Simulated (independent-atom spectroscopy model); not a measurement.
**Ion backscattering of La₄MgIr**

Material: La₄MgIr, density 6.849 g/cm³ (from a DFT-relaxed cell). Simulated ion backscattering from a thin film (Rutherford cross sections with L'Ecuyer screening, mean atomic weights, no energy loss or resonances); ideal resolution, and atoms about as light as the ion give no peak.

Input settings:

```yaml
task: "rbs"
elements: ["La", "Mg", "Ir"]
counts: [4, 1, 1]
density: 6.849   # g/cm^3
ion: "Li"
ion_energy: 2.0   # MeV
scattering_angle: 170   # deg
```

Conditions: 2 MeV ⁷Li ions, scattering angle 170°.

| energy (keV) | assignment | relative intensity | kinematic factor | cross section (b/sr) |
| --- | --- | --- | --- | --- |
| 615 | Mg | 0.95 | 0.3074 | 0.358 |
| 1636 | La | 100.0 | 0.8182 | 9.41 |
| 1730 | Ir | 45.4 | 0.8651 | 17.1 |
